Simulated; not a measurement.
# Will it converge? Cr2N

System: Cr2N, a measured crystal structure (space group P-31m); the cell holds 9 atoms. Sizeable forces remain on the atoms, so the positions aren't those of the computed minimum. Source: COD entry 4311894, which need not be the ambient phase.

```
CELL_PARAMETERS angstrom
4.81103 0.00000 0.00000
-2.40551 4.16647 0.00000
0.00000 0.00000 4.47738
ATOMIC_POSITIONS crystal
Cr 0.33305 0.00000 0.24910
Cr 0.00000 0.33305 0.24910
Cr 0.66695 0.66695 0.24910
Cr 0.00000 0.66695 0.75090
Cr 0.66695 0.00000 0.75090
Cr 0.33305 0.33305 0.75090
N 0.33333 0.66667 0.50000
N 0.66667 0.33333 0.50000
N 0.00000 0.00000 0.00000
```

Numbers behind element symbols give the atom's place in this list.

Computed with a development build ahead of 0.2.0, DFT, r2SCAN, PAW, plane waves, scalar-relativistic.

| Item | Value |
| --- | --- |
| Plane-wave cutoff | 500 eV |
| k-point mesh | 4×4×4 (Γ-centred) |
| Occupations | Fermi–Dirac smearing, 0.1 eV |
| Valence electrons | 99 |
| Spin | collinear, starting moments Cr1 3.00, Cr2 3.00, Cr3 -3.00, Cr4 3.00, Cr5 3.00, Cr6 -3.00 μB |

Site moments are integrals over atomic spheres and don't add up to the total.

The starting density is a sum of atomic densities. β is the mixing step of the charge; the magnetisation has a step of its own, which the program sets unless it is named.

r2SCAN tends to overstate moments and magnetic energies in itinerant metals. Only one magnetic start was run, with no search, so the state need not be the lowest.

Default run: converged in 20 iterations, ferrimagnetic, site moments Cr1 1.48, Cr2 1.48, Cr3 -1.79, Cr4 1.48, Cr5 1.48, Cr6 -1.79 μB, total 2.58 μB per cell, no gap on the k-mesh. The search for lower states is off, and runs that name a mixer don't switch to direct minimisation.

Q: Change to Broyden, β 0.3, history 16, no preconditioner (limit 70 iterations). Does it converge, and to what?

A: Converged in 20 iterations: the same free energy.

Q: What happens with Fermi–Dirac smearing, width 0.15 eV (limit 70 iterations)?

A: Converged in 20 iterations: free energy shifted by -15.6 meV/atom, zero-width estimate shifted by +0.3 meV/atom, forces change by up to 0.034 eV/Å, pressure 2.6 GPa against 2.7.

Q: Outcome with Fermi–Dirac width 0.001 eV, no switch to direct minimisation (limit 70 iterations)?

A: Converged in 22 iterations: free energy shifted by +12.0 meV/atom, zero-width estimate shifted by -0.4 meV/atom, forces change by up to 0.083 eV/Å, pressure 2.6 GPa against 2.7.

Q: Outcome with Methfessel–Paxton smearing, width 2.0 eV (limit 70 iterations)?

A: Converged in 20 iterations: free energy shifted by +23.0 meV/atom, zero-width estimate shifted by +12.6 meV/atom, so these numbers say nothing of the material, forces change by up to 0.336 eV/Å, pressure 1.2 GPa against 2.7, moments Cr1 1.46, Cr2 1.46, Cr3 -1.72, Cr4 1.46, Cr5 1.46, Cr6 -1.72 μB against Cr1 1.48, Cr2 1.48, Cr3 -1.79, Cr4 1.48, Cr5 1.48, Cr6 -1.79.

Q: Outcome with linear mixing, β 0.3, no preconditioner (limit 70 iterations)?

A: Not converged after 70 iterations. The run falls into a cycle of 2 steps and the residual stays around 1e+03 eV: the energy estimate swings by 35 eV, as each step overshoots and the next one undoes it.

Q: Rank these settings by the iterations they needed, fewest first.
A. Broyden, β 0.4, magnetisation mixing 0.4
B. Broyden, β 0.7, history 8, no preconditioner
C. Broyden, β 1.0, history 8, no preconditioner
D. Broyden, β 0.3, history 16, no preconditioner

A: A (17), D (20), B (21), C (22).

Launched as:
```sh
dft run input.yaml --threads 2 --pin off --max-ram 5120MiB --backend cpu --events-out ev --progress --plain --runs-dir out
```

Machine: 2 threads of Arm Neoverse V2, with other jobs on the host.

Q: About how long does the default run take there, and how much memory does it need?

A: 50 s, 0.76 GiB (20 iterations, 24 k-points after symmetry).
